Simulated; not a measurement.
## Formation energy of PaPdGe in the BaPtSb-type structure

Computed with an electronic-structure code (plane waves, PAW, 420 eV cutoff): PBEsol, scalar-relativistic, collinear spin, Γ-centred 8×8×10 mesh, 0.05 eV Gaussian smearing. The datasets are the program's generated set soft_2.

The cell came from substitution into a structure type; whether the compound takes it is for experiment to say.

It takes space group P-6m2 (No. 187, hexagonal). Conventional cell: a = 4.348 Å, b = 4.348 Å, c = 3.516 Å, α = 90.00°, β = 90.00°, γ = 120.00°. Pa (site symmetry -6m2) has 6 Pd at 3.06 Å and 6 Ge at 3.06 Å and 2 Pa at 3.52 Å as nearest neighbours. Pd (site symmetry -6m2) is surrounded by 3 Ge at 2.51 Å. Around Ge (site symmetry -6m2) lie 3 Pd at 2.51 Å. (Neighbours are counted to 15 % beyond the shortest distance.)

The elements were computed in their standard states with the same datasets, cutoff and functional (metals past bismuth relaxed, though not below 94.5 % of their measured volumes, the rest of the way estimated from pressure and bulk modulus). Total energies depend on the potentials used, so only differences within one code and one set of settings carry meaning.

Energy of the relaxed cell (3 atoms, smearing extrapolated to zero): -24629.136 eV. Elements, in eV/atom: Pa -13466.883, Pd -6906.649, Ge -4253.497.

What is the formation energy?

[-24629.136 − (1 × -13466.883 + 1 × -6906.649 + 1 × -4253.497)] / 3 = -0.70 eV/atom, or -68 kJ per mole of atoms.

The value is for 0 K, without zero-point energy. A negative value shows stability against the elements alone, not against other compounds or structures.

The calculation's cell holds 45 valence electrons, an odd number. Without magnetic order each band takes two, so one stays part-filled and the crystal must be a metal. (Only strong correlation, outside this picture, could make a Mott insulator of it.)

Scalar-relativistic only: spin–orbit splittings of the heavy atoms' levels are missing. The starting moments died out; a magnetic state reached from other starts isn't excluded.

Timing: a run of the calculation behind this (3 atoms in its input, 2 SCF iterations) took 37 s (wall time) on 4 threads (processor not recorded). The program was a development build.
